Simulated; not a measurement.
Na in Fd-3m

```cif
data_Na8
_chemical_formula_sum 'Na8'
_space_group_name_H-M_alt 'Fd-3m :1'
_space_group_IT_number 227
_space_group_name_Hall 'F 4d 2 3 -1d'
_cell_length_a 7.64940
_cell_length_b 7.64940
_cell_length_c 7.64940
_cell_angle_alpha 90.000
_cell_angle_beta 90.000
_cell_angle_gamma 90.000
loop_
_atom_site_label
_atom_site_type_symbol
_atom_site_symmetry_multiplicity
_atom_site_Wyckoff_symbol
_atom_site_fract_x
_atom_site_fract_y
_atom_site_fract_z
_atom_site_occupancy
Na1 Na 8 a 0.00000 0.00000 0.00000 1
```

Do the factor-group analysis of the Γ-point phonons.

Point group m-3m, 2 atoms in the primitive cell, 6 modes. Γ = T2g + T1u. Acoustic: T1u. IR active: none. Raman active: T2g. Silent: none. (Labels as in phonopy's character tables, standard setting.)

The structure was relaxed: r2SCAN, not spin-polarised, no dispersion term. This is a model phase: the elements were set into a structure type, and it need not exist. By spglib and pymatgen, symprec 0.01 Å.
